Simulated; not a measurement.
# Energy ranking of HfIn4SiO6 structures

All numbers below come from DFT PBE, scalar-relativistic, plane waves, PAW. Settings: cutoff 420 eV, Γ-centred meshes spaced at most about 0.3 Å⁻¹, and about 0.25 Å⁻¹ or finer for metals (2π included), Gaussian smearing. No spin polarisation.

The zero of energy is the elements' standard structures at the same level (O₂ as a molecule); no fitted shifts are applied.

All energies are static (0 K, no zero-point motion). Only the structures computed here compete, so a lower one can exist. The k mesh leaves some 4 meV/atom of noise in the energy of each metallic cell. No dispersion correction is applied, so the spacing and binding between layers, chains or molecules are poorly described (P312 at 21.2 Å³/atom, C2/m, I-42m, Pm, R3m), and this can change margins and order among such cells. These runs have no spin–orbit coupling, which can matter for Hf. Kohn–Sham gaps at this level usually fall short of measured ones.

Invented guesses were relaxed alike, and ends that match in structure were merged. ΔE counts from the first row. Coordination counts O atoms around Hf, In and Si (those within 1.25 times the shortest such distance or 1.15 times the sum of covalent radii; a plus sign parts nearer from farther groups; the shortest distance is added where it is long for a bond; a slash parts the counts of unlike sites). The ends were matched against large subsets of the Crystallography Open Database and the Materials Project, so a missing match doesn't prove that a structure is unreported.

```
 #                                                            reached from  type and space group  atoms  Å³/atom                                coordination  ΔE (meV/atom)  gap on mesh (eV)  in databases
 1                      a relaxed cell, shaken at random and relaxed again            P1 (No. 1)     12     19.3                  Hf 4, In 1+1/2/2+1/3, Si 4              0              0.86      no match
 2                      a relaxed cell, shaken at random and relaxed again            P1 (No. 1)     12     18.1  Hf 6, In 3/3 from 2.6 Å/3 from 2.7 Å, Si 6             10              0.15      no match
 3                                    a relaxed cell of the earlier search        P312 (No. 149)     12     21.2               Hf 6, In 3/3 from 2.6 Å, Si 6             21              0.04      no match
 4                                      In/Si ordered on a cell of Na5OsO6         C2/m (No. 12)     12     15.5                          Hf 6, In 2, Si 2+4             28              0.00      no match
 5                                     a cell proposed by chemical analogy            Cm (No. 8)     12     18.9                        Hf 4, In 3/3+1, Si 4             36              0.56      no match
 6                                                     Li4TiCrO6 type (C2)            C2 (No. 5)     12     15.8               Hf 6, In 2 from 2.7 Å/6, Si 6             76              0.00      no match
 7                                     a cell proposed by chemical analogy        P312 (No. 149)     12     20.5               Hf 6, In 3/3 from 3.0 Å, Si 6             86              0.00      no match
 8              rigid SiO4 groups on the sites of single ions; random cell            P1 (No. 1)     12     20.5                      Hf 3, In 2/2+1/3, Si 4             87              1.06      no match
 9  rigid SiO4 groups on the sites of single ions; CdCu2GeSe4 type (I-42m)       I-42m (No. 121)     12     20.4                            Hf 4, In 2, Si 4            109              0.00      no match
10                                      Hf/Si/In ordered on a cell of BiSb            Pm (No. 6)     12     17.3                      Hf 6, In 1/4/6, Si 1+2            193              0.35      no match
11                                                             random cell         R3m (No. 160)     12     20.5                        Hf 3+3, In 2/6, Si 3            279              0.00      no match
```

The lowest: Space group P1 (No. 1), triclinic, a = 5.699 Å, b = 6.149 Å, c = 7.308 Å, α = 98.5°, β = 111.9°, γ = 96.5°. Hf has 4 O at 1.94–1.99 Å; In on its first site has 1 O at 2.37 Å and 1 O at 2.54 Å; In on its second site is surrounded by 3 O at 2.27–2.35 Å; Si is surrounded by 4 O at 1.64–1.67 Å; around O on its first site lie 1 Si at 1.66 Å and 2 In at 2.31–2.37 Å; 7 more sites not described. Its energy over the elements is −1.818 eV/atom. Whether it is stable depends on the other phases of the system, which aren't compared here. An observed structure of this formula, if there is one, may be missing.

```cif
data_structure
_symmetry_space_group_name_H-M 'P1'
_symmetry_Int_Tables_number 1
_cell_length_a 5.6987
_cell_length_b 6.1487
_cell_length_c 7.3080
_cell_angle_alpha 98.488
_cell_angle_beta 111.851
_cell_angle_gamma 96.546
_cell_volume 231.05
loop_
_atom_site_label
_atom_site_type_symbol
_atom_site_symmetry_multiplicity
_atom_site_Wyckoff_symbol
_atom_site_fract_x
_atom_site_fract_y
_atom_site_fract_z
_atom_site_occupancy
Hf1 Hf 1 a 0.11793 0.01556 0.13292 1
In1 In 1 a 0.38842 0.99901 0.72891 1
In2 In 1 a 0.75865 0.00842 0.49586 1
In3 In 1 a 0.23461 0.48841 0.53300 1
In4 In 1 a 0.59649 0.48211 0.20528 1
Si1 Si 1 a 0.86778 0.44029 0.85544 1
O1 O 1 a 0.55316 0.38738 0.79290 1
O2 O 1 a 0.93454 0.38483 0.65596 1
O3 O 1 a 0.98414 0.26218 0.00347 1
O4 O 1 a 0.99083 0.69806 0.98452 1
O5 O 1 a 0.08665 0.06493 0.39374 1
O6 O 1 a 0.48680 0.10883 0.21799 1
```

The second: Space group P1 (No. 1), triclinic, a = 5.255 Å, b = 5.279 Å, c = 9.387 Å, α = 82.4°, β = 73.8°, γ = 60.2°. Hf has 6 O at 2.09–2.10 Å and 3 Si at 3.04–3.05 Å; In on its first site is surrounded by 3 O at 2.66–2.70 Å; Si has 6 O at 1.83 Å and 3 Hf at 3.04–3.05 Å; O on its first site has 1 Si at 1.83 Å, 1 Hf at 2.10 Å, 1 In at 2.30 Å, 4 O at 2.47–2.71 Å and 1 In at 2.67 Å; 8 more sites not described. Counting O atoms around Hf, In and Si, the first has Hf 4, In 1+1/2/2+1/3, Si 4 and the second has Hf 6, In 3/3 from 2.6 Å/3 from 2.7 Å, Si 6. Cells relaxed within their symmetry can be saddle points. Some structure types and database cells were kept out of the candidates from the start, so a known form may be missing.
